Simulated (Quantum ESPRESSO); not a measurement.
# Computed records: TiGaSiO5F (made-up cell, one site empty), Ti4NO6F (made-up cell)

Calculation on a made-up crystal cell, not a measurement, run twice, once with a planted mistake found by running each candidate: periodic Kohn-Sham density functional theory in plane waves with PseudoDojo standard norm-conserving scalar-relativistic pseudopotentials, each functional with its own files (v0.5 for PBE, v0.4.1 for LDA and PBEsol), no spin polarisation, no spin-orbit coupling, atoms not relaxed, stress positive in tension, energies less a fixed whole-eV offset for each atom's element; levels are Kohn-Sham levels at fractions of this cell's reciprocal vectors, counted from the reference band (half the neutral cell's valence electrons, rounded up) at Gamma; error bars cover cutoff and k-mesh only, not smearing or the files; each bar is the largest change over components, and at least 0.002 eV, 0.002 eV per angstrom or 0.02 GPa; a charged cell sits in a uniform background, with energy and stress on this program's zero of potential; no dispersion term; energies are for the whole cell, and the offsets were chosen from early runs and are not element reference energies; a distance is the largest change of any value in units of its error bar (the energy's for the smearing term), a scale change is of lengths, and a coarse mesh keeps the half-step shift. Program: Quantum ESPRESSO 7.5.

Common to all entries: intended functional pbe; intended cutoff 1143 eV; intended fermi dirac smearing 0.025 eV; intended scf tolerance 1e-07 eV; intended electrons removed 0; healthy smearing term minus ts 0 eV; faulty smearing term minus ts 0 eV; intended k mesh 5 x 5 x 5, shifted by half a step; structure shown as intended, without the mistake.

(1) TiGaSiO5F (made-up cell, one site empty)

Intended structure:
```cif
# cell vector a (Å): 2.6416 1.5330 4.7045
# cell vector b (Å): -2.6188 1.4862 4.7068
# cell vector c (Å): -0.0291 -3.0762 4.7241
data_TiGaSiO5F
_symmetry_space_group_name_H-M 'P 1'
_symmetry_Int_Tables_number 1
_cell_length_a 5.6090
_cell_length_b 5.5876
_cell_length_c 5.6375
_cell_angle_alpha 55.725
_cell_angle_beta 56.545
_cell_angle_gamma 56.048
_cell_volume 113.65
loop_
_atom_site_label
_atom_site_type_symbol
_atom_site_fract_x
_atom_site_fract_y
_atom_site_fract_z
_atom_site_occupancy
Si1 Si 0.37746 0.31699 0.37041 1
Ga1 Ga 0.13956 0.15921 0.15192 1
Ti1 Ti 0.85535 0.87600 0.84265 1
O1 O 0.57071 0.98132 0.20992 1
O2 O 0.28005 0.53359 0.94911 1
O3 O 0.97114 0.23508 0.51604 1
O4 O 0.44776 0.07468 0.73682 1
F1 F 0.73964 0.40580 0.07957 1
O5 O 0.08515 0.73835 0.44818 1
```

```
lattice type                         : corundum
empty site                           : 3
healthy free energy less offsets     : 9.627 eV
healthy scf iterations               : 16
healthy pressure                     : -24.87 GPa
healthy stress xx                    : 25.96 GPa
healthy stress yy                    : 26.41 GPa
healthy stress zz                    : 22.24 GPa
healthy stress yz                    : -6.42 GPa
healthy stress xz                    : -1.66 GPa
healthy stress xy                    : 0.19 GPa
healthy reference band               : 33
faulty free energy less offsets      : 9.84 eV
faulty scf iterations                : 16
faulty pressure                      : -23.63 GPa
faulty stress xx                     : 24.41 GPa
faulty stress yy                     : 25.68 GPa
faulty stress zz                     : 20.79 GPa
faulty stress yz                     : -3.98 GPa
faulty stress xz                     : -1.63 GPa
faulty stress xy                     : 1.89 GPa
faulty reference band                : 33
candidate k points along each vector : 2
candidate cutoff                     : 741 eV
candidate smearing                   : 0.3 eV
candidate functional                 : lda
candidate scf tolerance              : 0.5 eV
candidate electrons removed          : 1
candidate scale change               : -1.42 percent
candidate first exchanged site       : 1
candidate second exchanged site      : 2
fault kind                           : atoms exchanged
other mistakes compared              : 7
distance from healthy                : 2160 error bars
distance from nearest other mistake  : 2135 error bars
healthy error bar energy             : 0.002274 eV
healthy error bar stress             : 0.0299 GPa
healthy error bar force              : 0.002 eV/Å
healthy error bar next band up       : 0.002 eV
```

Atoms:
```
atoms element  atom site  atom energy offset (eV)
           Si          1                     -115
           Ga          2                    -2080
           Ti          4                    -1614
            O          5                     -452
            O          6                     -452
            O          7                     -452
            O          8                     -452
            F          9                     -677
            O         10                     -452
```

Healthy forces:
```
site  x (eV/Å)  y (eV/Å)  z (eV/Å)
   1    -1.112    -0.753    -1.847
   2     2.397     0.751     0.702
   4    -0.065     1.346     1.235
   5     0.095      1.13     0.183
   6    -2.298    -2.108    -0.781
   7     1.309     -1.62     0.976
   8    -1.184     1.649      -0.6
   9    -0.775    -0.892     0.267
  10     1.633     0.496    -0.134
```

Healthy levels:
```
level k point  next band up (eV)
        Gamma              1.727
(1/2,1/2,1/2)              1.684
   (0.15,0,0)              1.944
   (0,0.15,0)              1.958
   (0,0,0.15)              1.927
```

Faulty forces:
```
site  x (eV/Å)  y (eV/Å)  z (eV/Å)
   1    -2.172     -0.53    -1.751
   2     2.679    -0.226     2.668
   4     -0.34     1.064     0.883
   5     0.563     1.434     -2.39
   6    -2.411    -2.378    -2.975
   7     1.483    -0.292    -1.826
   8    -0.367     -2.67     1.868
   9     1.839     1.409     2.136
  10    -1.274      2.19     1.387
```

Faulty levels:
```
level k point  next band up (eV)
        Gamma              1.391
(1/2,1/2,1/2)              1.636
   (0.15,0,0)              1.672
   (0,0.15,0)              1.663
   (0,0,0.15)              1.647
```

Candidate mistake: coarse kmesh, low cutoff, wide smearing, wrong functional, loose scf, wrong charge, cell scaled, atoms exchanged

(2) Ti4NO6F (made-up cell)

Intended structure:
```cif
# cell vector a (Å): 4.8229 0.0093 -0.0133
# cell vector b (Å): 0.0093 4.8098 0.0360
# cell vector c (Å): -0.0133 0.0360 4.6917
data_Ti4NO6F
_symmetry_space_group_name_H-M 'P 1'
_symmetry_Int_Tables_number 1
_cell_length_a 4.8229
_cell_length_b 4.8099
_cell_length_c 4.6919
_cell_angle_alpha 89.132
_cell_angle_beta 90.320
_cell_angle_gamma 89.780
_cell_volume 108.83
loop_
_atom_site_label
_atom_site_type_symbol
_atom_site_fract_x
_atom_site_fract_y
_atom_site_fract_z
_atom_site_occupancy
Ti1 Ti 0.00630 0.00590 0.99400 1
Ti2 Ti 0.00411 0.48534 0.47765 1
Ti3 Ti 0.50164 0.00812 0.51301 1
Ti4 Ti 0.51082 0.48937 0.00462 1
O1 O 0.24817 0.24384 0.24424 1
N1 N 0.25259 0.25653 0.74400 1
F1 F 0.24963 0.73528 0.26793 1
O2 O 0.24745 0.75407 0.74667 1
O3 O 0.77157 0.23931 0.24144 1
O4 O 0.76342 0.23598 0.75270 1
O5 O 0.74259 0.76532 0.25200 1
O6 O 0.74784 0.75543 0.75726 1
```

```
lattice type                         : fluorite
healthy free energy less offsets     : 0.195 eV
healthy scf iterations               : 22
healthy pressure                     : 14.67 GPa
healthy stress xx                    : -9.34 GPa
healthy stress yy                    : -11.14 GPa
healthy stress zz                    : -23.52 GPa
healthy stress yz                    : -0.2 GPa
healthy stress xz                    : 1.08 GPa
healthy stress xy                    : -1.11 GPa
healthy reference band               : 48
faulty free energy less offsets      : -1.466 eV
faulty scf iterations                : 28
faulty pressure                      : 13.09 GPa
faulty stress xx                     : -9.3 GPa
faulty stress yy                     : -9.86 GPa
faulty stress zz                     : -20.12 GPa
faulty stress yz                     : -1.44 GPa
faulty stress xz                     : 0.66 GPa
faulty stress xy                     : -1.3 GPa
faulty reference band                : 48
candidate k points along each vector : 1
candidate cutoff                     : 673 eV
candidate smearing                   : 0.9 eV
candidate functional                 : pbesol
candidate scf tolerance              : 0.1 eV
candidate electrons removed          : -1
candidate scale change               : 1.23 percent
candidate first exchanged site       : 7
candidate second exchanged site      : 12
fault kind                           : coarse kmesh
other mistakes compared              : 7
distance from healthy                : 830.9 error bars
distance from nearest other mistake  : 709.6 error bars
healthy error bar energy             : 0.002 eV
healthy error bar stress             : 0.06286 GPa
healthy error bar force              : 0.005907 eV/Å
healthy error bar next band up       : 0.002191 eV
```

Atoms:
```
atoms element  atom site  atom energy offset (eV)
           Ti          1                    -1614
           Ti          2                    -1614
           Ti          3                    -1614
           Ti          4                    -1614
            O          5                     -452
            N          6                     -283
            F          7                     -677
            O          8                     -452
            O          9                     -452
            O         10                     -452
            O         11                     -452
            O         12                     -452
```

Healthy forces:
```
site  x (eV/Å)  y (eV/Å)  z (eV/Å)
   1    -0.421     0.569    -2.644
   2    -0.942    -1.569     2.976
   3      0.55     0.684     2.649
   4     0.827    -0.898    -2.753
   5       1.1    -0.184     0.009
   6     0.664     0.454      0.06
   7     0.317     0.471    -1.298
   8     0.202     0.194     0.915
   9    -1.321     1.718     0.766
  10    -0.965     1.095    -0.662
  11     0.113    -1.356     0.147
  12    -0.125    -1.177    -0.164
```

Healthy levels:
```
level k point  next band up (eV)
        Gamma              0.571
(1/2,1/2,1/2)              0.821
   (0.15,0,0)              0.703
   (0,0.15,0)              0.648
   (0,0,0.15)              0.616
```

Faulty forces:
```
site  x (eV/Å)  y (eV/Å)  z (eV/Å)
   1     0.126     1.112    -3.393
   2    -0.912     -2.67     2.077
   3     0.198     1.536     4.018
   4     1.385    -1.658    -2.697
   5     0.961     0.189     0.208
   6     0.103     0.623     0.266
   7      0.43     0.919     -1.38
   8     0.363    -0.334     0.785
   9    -1.653     1.369     0.915
  10    -0.907     1.252    -0.569
  11     0.084    -1.323     0.055
  12    -0.178    -1.015    -0.285
```

Faulty levels:
```
level k point  next band up (eV)
        Gamma              0.137
(1/2,1/2,1/2)              0.153
   (0.15,0,0)              0.208
   (0,0.15,0)              0.067
   (0,0,0.15)              0.119
```

Candidate mistake: coarse kmesh, low cutoff, wide smearing, wrong functional, loose scf, wrong charge, cell scaled, atoms exchanged

(3) Ti4NO6F (made-up cell)

Structure as in entry 2.

```
lattice type                         : fluorite
healthy free energy less offsets     : 0.195 eV
healthy scf iterations               : 22
healthy pressure                     : 14.67 GPa
healthy stress xx                    : -9.34 GPa
healthy stress yy                    : -11.14 GPa
healthy stress zz                    : -23.52 GPa
healthy stress yz                    : -0.2 GPa
healthy stress xz                    : 1.08 GPa
healthy stress xy                    : -1.11 GPa
healthy reference band               : 48
faulty free energy less offsets      : 16.956 eV
faulty scf iterations                : 22
faulty pressure                      : 5.97 GPa
faulty stress xx                     : -0.68 GPa
faulty stress yy                     : -2.45 GPa
faulty stress zz                     : -14.79 GPa
faulty stress yz                     : -0.18 GPa
faulty stress xz                     : 1.05 GPa
faulty stress xy                     : -1.06 GPa
faulty reference band                : 48
candidate k points along each vector : 1
candidate cutoff                     : 673 eV
candidate smearing                   : 0.9 eV
candidate functional                 : pbesol
candidate scf tolerance              : 0.1 eV
candidate electrons removed          : -1
candidate scale change               : 1.23 percent
candidate first exchanged site       : 7
candidate second exchanged site      : 12
fault kind                           : wrong functional
other mistakes compared              : 7
distance from healthy                : 8380 error bars
distance from nearest other mistake  : 1260 error bars
healthy error bar energy             : 0.002 eV
healthy error bar stress             : 0.06286 GPa
healthy error bar force              : 0.005907 eV/Å
healthy error bar next band up       : 0.002191 eV
```

Atoms:
```
atoms element  atom site  atom energy offset (eV)
           Ti          1                    -1614
           Ti          2                    -1614
           Ti          3                    -1614
           Ti          4                    -1614
            O          5                     -452
            N          6                     -283
            F          7                     -677
            O          8                     -452
            O          9                     -452
            O         10                     -452
            O         11                     -452
            O         12                     -452
```

Healthy forces:
```
site  x (eV/Å)  y (eV/Å)  z (eV/Å)
   1    -0.421     0.569    -2.644
   2    -0.942    -1.569     2.976
   3      0.55     0.684     2.649
   4     0.827    -0.898    -2.753
   5       1.1    -0.184     0.009
   6     0.664     0.454      0.06
   7     0.317     0.471    -1.298
   8     0.202     0.194     0.915
   9    -1.321     1.718     0.766
  10    -0.965     1.095    -0.662
  11     0.113    -1.356     0.147
  12    -0.125    -1.177    -0.164
```

Healthy levels:
```
level k point  next band up (eV)
        Gamma              0.571
(1/2,1/2,1/2)              0.821
   (0.15,0,0)              0.703
   (0,0.15,0)              0.648
   (0,0,0.15)              0.616
```

Faulty forces:
```
site  x (eV/Å)  y (eV/Å)  z (eV/Å)
   1    -0.462     0.614    -2.641
   2    -0.898    -1.588     2.897
   3     0.562     0.678     2.663
   4     0.843    -0.912    -2.727
   5     1.052    -0.167     0.014
   6     0.648     0.445     0.053
   7     0.293      0.43    -1.245
   8     0.208     0.213     0.885
   9     -1.27     1.696     0.739
  10    -0.945     1.035    -0.635
  11     0.113    -1.323     0.142
  12    -0.144    -1.122    -0.146
```

Faulty levels:
```
level k point  next band up (eV)
        Gamma              0.519
(1/2,1/2,1/2)              0.787
   (0.15,0,0)              0.657
   (0,0.15,0)              0.597
   (0,0,0.15)              0.565
```

Candidate mistake: coarse kmesh, low cutoff, wide smearing, wrong functional, loose scf, wrong charge, cell scaled, atoms exchanged

(4) Ti4NO6F (made-up cell)

Structure as in entry 2.

```
lattice type                         : fluorite
healthy free energy less offsets     : 0.195 eV
healthy scf iterations               : 22
healthy pressure                     : 14.67 GPa
healthy stress xx                    : -9.34 GPa
healthy stress yy                    : -11.14 GPa
healthy stress zz                    : -23.52 GPa
healthy stress yz                    : -0.2 GPa
healthy stress xz                    : 1.08 GPa
healthy stress xy                    : -1.11 GPa
healthy reference band               : 48
faulty free energy less offsets      : 0.211 eV
faulty scf iterations                : 11
faulty pressure                      : 17.7 GPa
faulty stress xx                     : -12.4 GPa
faulty stress yy                     : -14.19 GPa
faulty stress zz                     : -26.53 GPa
faulty stress yz                     : -0.26 GPa
faulty stress xz                     : 1.1 GPa
faulty stress xy                     : -1.09 GPa
faulty reference band                : 48
candidate k points along each vector : 1
candidate cutoff                     : 673 eV
candidate smearing                   : 0.9 eV
candidate functional                 : pbesol
candidate scf tolerance              : 0.1 eV
candidate electrons removed          : -1
candidate scale change               : 1.23 percent
candidate first exchanged site       : 7
candidate second exchanged site      : 12
fault kind                           : loose scf
other mistakes compared              : 7
distance from healthy                : 112.1 error bars
distance from nearest other mistake  : 214.7 error bars
healthy error bar energy             : 0.002 eV
healthy error bar stress             : 0.06286 GPa
healthy error bar force              : 0.005907 eV/Å
healthy error bar next band up       : 0.002191 eV
```

Atoms:
```
atoms element  atom site  atom energy offset (eV)
           Ti          1                    -1614
           Ti          2                    -1614
           Ti          3                    -1614
           Ti          4                    -1614
            O          5                     -452
            N          6                     -283
            F          7                     -677
            O          8                     -452
            O          9                     -452
            O         10                     -452
            O         11                     -452
            O         12                     -452
```

Healthy forces:
```
site  x (eV/Å)  y (eV/Å)  z (eV/Å)
   1    -0.421     0.569    -2.644
   2    -0.942    -1.569     2.976
   3      0.55     0.684     2.649
   4     0.827    -0.898    -2.753
   5       1.1    -0.184     0.009
   6     0.664     0.454      0.06
   7     0.317     0.471    -1.298
   8     0.202     0.194     0.915
   9    -1.321     1.718     0.766
  10    -0.965     1.095    -0.662
  11     0.113    -1.356     0.147
  12    -0.125    -1.177    -0.164
```

Healthy levels:
```
level k point  next band up (eV)
        Gamma              0.571
(1/2,1/2,1/2)              0.821
   (0.15,0,0)              0.703
   (0,0.15,0)              0.648
   (0,0,0.15)              0.616
```

Faulty forces:
```
site  x (eV/Å)  y (eV/Å)  z (eV/Å)
   1    -0.399     0.536    -2.594
   2    -0.935    -1.548     2.896
   3     0.544     0.663     2.604
   4     0.833    -0.894    -2.708
   5     1.093    -0.173     0.013
   6     0.665     0.469     0.072
   7     0.303     0.465    -1.289
   8     0.216     0.195     0.916
   9    -1.319     1.726     0.763
  10    -0.971     1.092     -0.65
  11     0.112    -1.357      0.14
  12    -0.142    -1.177    -0.162
```

Faulty levels:
```
level k point  next band up (eV)
        Gamma              0.776
(1/2,1/2,1/2)              1.067
   (0.15,0,0)              0.906
   (0,0.15,0)               0.86
   (0,0,0.15)               0.82
```

Candidate mistake: coarse kmesh, low cutoff, wide smearing, wrong functional, loose scf, wrong charge, cell scaled, atoms exchanged
